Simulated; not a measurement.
A: hypothetical MoTe2 (fluorite type, space group Fm-3m), a = 6.6394 Å, b = 6.6394 Å, c = 6.6394 Å, α = 90.00°, β = 90.00°, γ = 90.00°
B: GaSb (zinc blende), a = b = c = 6.132 Å, α = β = γ = 90.00°
C: KBr (rock salt), a = b = c = 6.608 Å, α = β = γ = 90.00°

Scan: energy against volume (even scaling of the relaxed cell, symmetry kept). One method and one kind of scan serve all of them; meshes and ranges differ. All were relaxed with their symmetry unable to fall. MoTe2 is run without spin polarisation. MoTe2 was placed on the fluorite prototype; in this space group it isn't among the measured cells at hand, so it is a hypothetical phase, unless it forms under other conditions. Spin-orbit coupling is left out.

Problem. Put the candidates in order of bulk modulus (fitted), lowest first, for r2SCAN (plane waves to 500 eV, PAW, scalar-relativistic).

Solution. C (15.9 GPa), B (53.1 GPa), A (91.6 GPa)

(Under strain, the slope of the energy per volume gives the stress and its curvature an elastic modulus.)
